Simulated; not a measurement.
Fe₁₃Ge₃:
```
Fe13Ge3
1.0
    5.76099     0.00000     0.00000
    0.00000     5.76099     0.00000
    0.00000     0.00000     5.76099
Fe Ge
13 3
Direct
  0.25423   0.25423   0.74577
  0.74577   0.74577   0.25423
  0.74577   0.25423   0.74577
  0.25423   0.74577   0.25423
  0.74577   0.74577   0.74577
  0.25423   0.25423   0.25423
  0.25423   0.74577   0.74577
  0.74577   0.25423   0.25423
  0.50000   0.00000   0.50000
  0.00000   0.50000   0.50000
  0.50000   0.50000   0.00000
  0.50000   0.50000   0.50000
  0.00000   0.00000   0.00000
  0.50000   0.00000   0.00000
  0.00000   0.50000   0.00000
  0.00000   0.00000   0.50000
```
The run started spin-polarised and ended ferromagnetic.

Relaxed with r²SCAN. Special points in fractions of this cell's reciprocal vectors: Γ (0.000, 0.000, 0.000); X (0.000, 0.500, 0.000); M (0.500, 0.500, 0.000); R (0.500, 0.500, 0.500).

List the band energies nearest the Fermi level at these points for plane-wave PAW r²SCAN.

In eV from the Fermi level; about four levels below and three above (degenerate sets whole), none deeper than 8.9 eV; points with the same levels are listed once.

```csv
k,below,above
Γ ↑,-0.94 -0.94 -0.94 -0.90 -0.90 -0.90,2.24 2.75 2.75
X ↑,-1.20 -1.19 -1.00 -1.00,0.94 1.21 1.26 1.26
M ↑,-0.34 -0.34 -0.30 -0.11,0.06 0.08 0.08
R ↑,-1.31 -1.31 -1.31 -1.27,2.62 2.62 2.65 2.65 2.65
Γ ↓,-0.85 -0.85 -0.85 -0.20 -0.20 -0.20,0.07 0.07 0.07
X ↓,-0.52 -0.38 -0.38 -0.30,0.23 0.23 0.41 0.41
M ↓,-0.55 -0.55 -0.40 -0.02 -0.02,0.11 0.24 0.29
R ↓,-0.12 -0.12 -0.12 -0.05 -0.05,0.33 0.33 0.33
```

Space group Pm-3m. The workflow started from a Materials Project entry (that database holds measured and hypothetical structures alike); the Crystallography Open Database copy checked does not list it. Whether it is the stable phase at ambient conditions was not checked. Symmetry was held in the r²SCAN relaxation; its stability against distortions is not shown here. Spin order of the final state: ferromagnetic, the only order run, not a proven ground state. Other orbital occupations within this spin state were not tried. For itinerant 3d metals, meta-GGAs of the SCAN family and hybrids are commonly reported to give too large moments. Point labels follow the cell of the run. Spin–orbit coupling is left out wherever it is not named.

Potentials: the later of the program's two PAW sets.
